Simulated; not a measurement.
Relaxed-ion elastic tensor of CsCl (rock salt, Fm-3m) in GPa (Voigt order), LDA in a plane-wave PAW code; density 3.66 g/cm³, 38.21 Å³ per atom.

```
46.6   5.8   5.8   0.0   0.0   0.0
 5.8  46.6   5.8   0.0   0.0   0.0
 5.8   5.8  46.6   0.0   0.0   0.0
 0.0   0.0   0.0   3.2   0.0   0.0
 0.0   0.0   0.0   0.0   3.2   0.0
 0.0   0.0   0.0   0.0   0.0   3.2
```

Question: Is the crystal mechanically stable?

Answer: Yes: the smallest eigenvalue of C is 3.2 GPa.

Question: Work out the Voigt, Reuss and Hill averages.

Answer: K_V = 19.4, K_R = 19.4, K_H = 19.4; G_V = 10.1, G_R = 4.9, G_H = 7.5 GPa.

Question: Give Young's modulus, Poisson's ratio, Pugh's ratio and the universal anisotropy index.

Answer: E = 9KG/(3K + G) = 19.9 GPa; ν = 0.33; K/G = 2.59 (ductile by the Pugh limit of 1.75); A_U = 5G_V/G_R + K_V/K_R − 6 = 5.35.

Question: Estimate the sound speeds and the Debye temperature.

Answer: v_l = √((K + 4G/3)/ρ) = 2830 m/s, v_t = √(G/ρ) = 1430 m/s, mean 1600 m/s; Θ = (h/k)(3n/4πV)^(1/3) v_m = 142 K.

Question: Give the Zener ratio and Young's modulus along [100], [110] and [111].

Answer: A = 2C44/(C11 − C12) = 0.16; 1/E = S11 − 2(S11 − S12 − S44/2)Γ with Γ = 0, 1/4, 1/3 gives 45.3, 11.5, 9.2 GPa.

Question: Solve the Christoffel equation for the three sound speeds along [100], [110], [111].

Answer: Eigenvalues of C_ijkl n_j n_l equal ρv². In km/s, slowest first: [100] 0.94, 0.94, 3.57; [110] 0.94, 2.36, 2.84; [111] 2.00, 2.00, 2.55.

The first step of the workflow began from a Materials Project structure, measured or hypothetical; the Crystallography Open Database files this formula in space group No. 225, but the cells were not matched. It is not the phase usual at ambient conditions (space group No. 221). The cell was relaxed with LDA under the symmetry of its start; whether a distortion lowers the energy is not shown. Scalar-relativistic: spin–orbit coupling is off unless named, which matters more the heavier the elements.

Potentials: the earlier of the program's two PAW sets. The files were generated under PBE; for other functionals the program regenerates the frozen cores, and for LDA and PBEsol the local potential too.
